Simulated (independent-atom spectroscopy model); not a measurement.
X-ray fluorescence of EuBrO

Material: EuBrO, density 6.672 g/cm³ (from a cell in the Crystallography Open Database). Simulated primary fluorescence of a thick homogeneous sample (Sherman equation, xraylib cascade cross sections); no secondary enhancement or detector response. Only a fixed set of main lines is modelled (Kα, Kβ; from Sc Lℓ, Lη, Lα, Lβ1-4,6,15, Lγ1-3; from Gd Mα and Mβ, which are rough), and Siegbahn partners within 80 eV are merged at their weighted mean. Lines under 1 keV or 0.3 % are left out.

Conditions: 59.54 keV photons, incidence 45°, take-off 45° from the surface.

| energy (keV) | assignment | relative intensity | depth (μm) |
| --- | --- | --- | --- |
| 5.843 | Eu Lα1,2 | 1.0 | 4.7 |
| 6.457 | Eu Lβ1 | 0.73 | 6.1 |
| 11.908 | Br Kα1,2 | 1.6 | 8.8 |
| 13.290 | Br Kβ1,3 | 0.31 | 12 |
| 40.902 | Eu Kα2 | 54.4 | 74 |
| 41.542 | Eu Kα1 | 100.0 | 75 |
| 46.905 | Eu Kβ3 | 11.9 | 85 |
| 47.038 | Eu Kβ1 | 23.1 | 85 |
| 48.253 | Eu Kβ2 | 8.1 | 87 |

The depth is the 1/e sampling depth of each line in this geometry.

Q: How do the shares of the listed intensity compare with the atomic fractions?

A: Eu: 99.1 % of the intensity, 33.3 % of the atoms; Br: 0.9 % of the intensity, 33.3 % of the atoms. Excitation, fluorescence yield and absorption in the matrix differ from line to line. No peak is listed for O (not excited, outside the range or under the cut).
